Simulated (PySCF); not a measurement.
A molecule has these computed properties:

mean static polarisability (M06-2X/def2-TZVP, PySCF; gas phase, geometry B3LYP-D3(BJ)/def2-SVP): 80.7 bohr³
dipole moment (PBE/def2-TZVP, PySCF; gas phase, geometry B3LYP-D3(BJ)/def2-SVP): 1.02 D
mean static polarisability (PBE/def2-TZVP, PySCF; gas phase, geometry B3LYP-D3(BJ)/def2-SVP): 86.3 bohr³
orbital gap (PBE/def2-TZVP, PySCF; gas phase, geometry B3LYP-D3(BJ)/def2-SVP): 3.87 eV
orbital gap (M06-2X/def2-TZVP, PySCF; gas phase, geometry B3LYP-D3(BJ)/def2-SVP): 7.96 eV
dipole moment (M06-2X/def2-TZVP, PySCF; gas phase, geometry B3LYP-D3(BJ)/def2-SVP): 0.97 D
highest occupied level (M06-2X/def2-TZVP, PySCF; gas phase, geometry B3LYP-D3(BJ)/def2-SVP): -9.46 eV
highest occupied level (PBE/def2-TZVP, PySCF; gas phase, geometry B3LYP-D3(BJ)/def2-SVP): -7.12 eV

**Question.** To which candidate do these values belong?
A) C2H8FGaO (SMILES O.[CH3][Ga]([CH3])[F])
B) C2H6FISi (SMILES C[Si](C)(F)I)
C) CH5GaO2 (SMILES C[O][GaH][OH])
D) Cl2GaI (SMILES [Cl][Ga]([Cl])[I])

**Answer.** D, Cl2GaI (SMILES [Cl][Ga]([Cl])[I]). The others differ: C2H8FGaO (SMILES O.[CH3][Ga]([CH3])[F]) has dipole moment 2.59 D (PBE/def2-TZVP, PySCF; gas phase, geometry PBE0-D3(BJ)/def2-SVP) and orbital gap 5.60 eV (PBE/def2-TZVP, PySCF; gas phase, geometry PBE0-D3(BJ)/def2-SVP); CH5GaO2 (SMILES C[O][GaH][OH]) has orbital gap 4.86 eV (PBE/def2-TZVP, PySCF; gas phase, geometry PBE-D3(BJ)/def2-SVP) and highest occupied level -6.23 eV (PBE/def2-TZVP, PySCF; gas phase, geometry PBE-D3(BJ)/def2-SVP); C2H6FISi (SMILES C[Si](C)(F)I) has dipole moment 2.48 D (PBE/def2-TZVP, PySCF) and orbital gap 5.52 eV (PBE/def2-TZVP, PySCF).
